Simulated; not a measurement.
Relaxed Ga2O3 (space group Cmcm):

```
CELL_PARAMETERS angstrom
      1.38130    -4.59103     0.00000
      1.38130     4.59103     0.00000
      0.00000     0.00000     7.05239
ATOMIC_POSITIONS crystal
  Ga 0.24861 0.75139 0.25000
  Ga 0.75139 0.24861 0.75000
  Ga 0.00000 0.00000 0.50000
  Ga 0.00000 0.00000 0.00000
  O  0.36139 0.63861 0.92593
  O  0.63861 0.36139 0.07407
  O  0.63861 0.36139 0.42593
  O  0.36139 0.63861 0.57407
  O  0.10454 0.89546 0.75000
  O  0.89546 0.10454 0.25000
```

The atoms are displaced by Q × the pattern below (from a DFPT mode at Γ, largest move 1; Q in Å), at fixed cell.

```tsv
atom	x	y	z
Ga3	0.807	0.000	0.000
Ga4	-0.807	0.000	0.000
O5	-1.000	0.000	0.000
O6	-1.000	0.000	0.000
O7	1.000	0.000	0.000
O8	1.000	0.000	0.000
```

Atoms not listed stay in place.

The numbers are results of LDA (plane waves to 420 eV, PAW, scalar-relativistic), not measurements. k mesh 12×12×5 (Γ-centred), fixed occupations. Ga2O3 was relaxed with its symmetry unable to fall. This structure of Ga2O3 comes from the Materials Project and wasn't matched to a measured cell, so whether it has been observed is unchecked; the measured ambient cells at hand have space group No. 12 or 33 or 167. ΔE is measured from the undisplaced structure.

```csv
Q (Å),ΔE (meV/cell)
-0.2750,19.0
-0.2292,0.9
-0.1833,-6.3
-0.1375,-6.7
-0.0917,withheld
-0.0458,-1.2
0.0000,0.0
0.0458,-1.2
0.0917,withheld
0.1375,-6.7
0.1833,-6.3
0.2292,0.9
0.2750,19.0
```

Q: Fit an even polynomial form (powers 2, 4, 6) to the given rows and predict ΔE at Q = 0.0917.

A: Least squares on the 11 given rows: ΔE = (-579.9)·Q² + (12220)·Q⁴ + (-16310)·Q⁶, in meV/cell with Q in Å; root-mean-square residual 0.02 meV/cell. At 0.0917 the fit gives -4.0 meV/cell; the calculation gives -4.0 meV/cell, the same to the digits shown. The quadratic term alone would give -4.9 meV/cell: it is negative, as the undisplaced cell is unstable along this move.

(For displaced atoms, the force is minus the slope of the energy, and its curvature is a force constant, which sets phonon frequencies.)
